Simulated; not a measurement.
Consider the following.

PbI2 (space group R-3m)

```cif
data_I6Pb3
_chemical_formula_sum 'Pb3 I6'
_space_group_name_H-M_alt 'R-3m :H'
_space_group_IT_number 166
_space_group_name_Hall '-R 3 2"'
_cell_length_a 4.55233
_cell_length_b 4.55233
_cell_length_c 21.16722
_cell_angle_alpha 90.000
_cell_angle_beta 90.000
_cell_angle_gamma 120.000
loop_
_atom_site_label
_atom_site_type_symbol
_atom_site_symmetry_multiplicity
_atom_site_Wyckoff_symbol
_atom_site_fract_x
_atom_site_fract_y
_atom_site_fract_z
_atom_site_occupancy
Pb1 Pb 3 a 0.00000 0.00000 0.00000 1
I1 I 6 c 0.00000 0.00000 0.24387 1
```
(The calculation used a cell of 3 atoms; values per cell refer to that cell.)

The volume is varied about the relaxed value V₀ at fixed cell shape. The atoms relax within the cell's symmetry.

All values below come from PBE-D3(BJ) (plane waves to 420 eV, PAW, scalar-relativistic). k mesh 9×9×9 (Γ-centred), Fermi-Dirac smearing 0.05 eV. Energies are smeared free energies. Compression counts positive. With the shape held, the modulus is that of even scaling; a crystal free to change shape is softer. PbI2 was relaxed with its symmetry unable to fall. Spin-orbit coupling is left out, though I and Pb are heavy. The zero of ΔE is the relaxed starting cell.

The scan covers V/V₀ from 0.900 to 1.100 in 11 points.

Q: What is ΔE at V/V₀ = 1.100?

A: 13.7 meV/atom.

Q: What pressure does the cell carry at V/V₀ = 0.900?

A: 2.05 GPa.

Q: What is ΔE at V/V₀ = 0.900?

A: 23.5 meV/atom.

(A scan under strain: stresses follow from slopes of the energy per volume, elastic moduli from its curvatures.)
